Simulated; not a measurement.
According to the unnamed program at the PBE level (PAW), GaMo$_{3}$N in the anti-perovskite structure (Pm-3m) relaxes to a = 4.103 Å. Ga has 12 nearest neighbours from 2.90 Å (cuboctahedral); N has 6 nearest neighbours from 2.05 Å (octahedral). Against the elements it lies at -0.16 eV/atom, with no fitted shifts.

Electronic character: metallic (no gap). Gap from PBE with spin–orbit coupling: none (metallic). The magnetic state found is non-magnetic (starting moments vanished).

An equation-of-state fit gives a bulk modulus of 243 GPa.

The start of the workflow was typed in or built on a structure type; neither database checked (COD, Materials Project) lists it. Its standing as an ambient phase is unchecked. The PBE relaxation kept the symmetry of its start; whether a distortion lowers the energy is not shown. The workflow began spin-polarised and lost its moments. The volume moved by 15 % from the start of the relaxation. The references are the lowest solids computed at this level, not always the standard phases (solids in place of the gases). Spin–orbit coupling is left out wherever it is not named.

Potentials: the earlier of the program's two PAW sets.
